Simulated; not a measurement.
Consider the following.

MnIr:
```yaml
crystal:
  lattice:
    - [3.87382, 0.00000, 0.00000]
    - [0.00000, 3.87382, 0.00000]
    - [0.00000, 0.00000, 3.61189]
  atoms:
    - { symbol: Mn, position: [0.00000, 0.00000, 0.00000], spin: 3.5 }
    - { symbol: Mn, position: [0.50000, 0.50000, 0.00000], spin: -3.5 }
    - { symbol: Ir, position: [0.50000, 0.00000, 0.50000] }
    - { symbol: Ir, position: [0.00000, 0.50000, 0.50000] }
```

This is the r²SCAN-relaxed structure.

**Question.** All from the unnamed program at the r²SCAN level (PAW), unless another level is named. Estimate the formation energy from the elements (no fitted shifts).

**Answer.** -0.47 eV/atom.

**Question.** Predict the density of states at the Fermi level.

**Answer.** 0.46 states/eV per atom (mean over ±0.08 eV).

Space group P4/mmm (L1₀ or tetragonal B2). The start of the workflow was typed in or built on a structure type; the Crystallography Open Database files this formula in space group No. 123, but the cells were not matched. Its standing as an ambient phase is unchecked. The cell was relaxed with r²SCAN under the symmetry of its start, as lowered by the spin order; its stability against distortions is not shown here. Spin order of the final state: antiferromagnetic, chosen from 5 collinear starts compared on coarse meshes (ties went to the first, and starts can fall back to one state), not a proven ground state. Other orbital occupations within this spin state were not tried. The references are the lowest solids computed at this level, not always the standard phases. The manganese reference at this level is an antiferromagnetic Cmcm phase, not α-Mn (plain r²SCAN puts it about 0.13 eV/atom below the α-Mn state found). Spin–orbit coupling is left out wherever it is not named.

Potentials: the later of the program's two PAW sets.
